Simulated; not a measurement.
Suppose V₂O₅ takes space group I4/mmm (No. 139), with V on 4e; O on 8f and 2b. Recipe of this trial structure of V₂O₅: 5-connected net, bridging atoms on its edges.

The calculation used an electronic-structure code, DFT PBE, scalar-relativistic, plane waves, PAW. Cutoff 420 eV, Γ-centred mesh, Gaussian smearing, no spin polarisation.

The zero of energy is the elements' standard structures at the same level (O₂ as a molecule); no fitted shifts are applied.

Question: Give the relaxed lattice parameters and positions.

Answer:

Space group I4/mmm (No. 139). a = 4.971 Å, b = 4.971 Å, c = 8.811 Å, α = 90.00°, β = 90.00°, γ = 90.00°
```
atom  site  symmetry       x       y       z
   V    4e       4mm  0.0000  0.0000  0.3005
   O    8f     ..2/m  0.7500  0.7500  0.2500
   O    2b     4/mmm  0.5000  0.5000  0.0000
```

V is surrounded by 5 O at 1.76–1.81 Å; O on a site of symmetry 2/m has 2 V at 1.81 Å; around O on a site of symmetry 4/mmm lie 2 V at 1.76 Å. Another local minimum with the same sites may exist.

Question: And its energy and gap?

Answer: The formation energy is −2.11 eV/atom and the gap on the 10×10×10 mesh of the 7-atom cell is 0 eV (a metal). It lies below the elements, which doesn't yet make it stable against other compounds or structures.

The last run used Gaussian smearing of 0.10 eV. Trial moments died out on the coarse mesh, so the last step has no spin; another magnetic start might hold. A later test with randomly moved atoms led to a structure 196 meV/atom lower, so this end is a saddle point or a shallow minimum.

Wall time of the runs with 7 atoms in the input, where recorded: PBE single point, 11 s; PBE cell relaxation (3 runs), 3.7 to 33 s each. They ran on one thread of AMD EPYC 9R45 (Zen 5). Launch command: `dft run input.yaml --threads 1 --pin off --max-ram 2560MiB --backend cpu --events-out ev --progress --plain --runs-dir out`. Each time covers all that its run computed. The hosts were shared, and the program was a development build.
